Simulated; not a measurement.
AlN:
```cif
data_AlN
_chemical_formula_sum 'Al1 N1'
_space_group_name_H-M_alt 'P 1'
_space_group_IT_number 1
_cell_length_a 2.84684
_cell_length_b 2.84684
_cell_length_c 2.84684
_cell_angle_alpha 60.000
_cell_angle_beta 60.000
_cell_angle_gamma 60.000
loop_
_space_group_symop_operation_xyz
  'x, y, z'
loop_
_atom_site_label
_atom_site_type_symbol
_atom_site_fract_x
_atom_site_fract_y
_atom_site_fract_z
_atom_site_occupancy
Al1 Al 0.50000 0.50000 0.50000 1
N1 N 0.00000 0.00000 0.00000 1
```

This is the r²SCAN+D4-relaxed structure.

### Question
All from plane-wave PAW r²SCAN+D4, unless another level is named. Predict the Bader charges.

### Answer
Al +2.54, N -2.54 e.

Space group Fm-3m (rock salt). This is a known high-pressure phase of the composition, computed here at zero pressure and temperature. The r²SCAN+D4 relaxation started from a trigonal HgO-type structure and ended in rock salt; its stability against distortions is not shown here. The volume moved by -38 % from the start of the relaxation.

Potentials: the later of the program's two PAW sets.
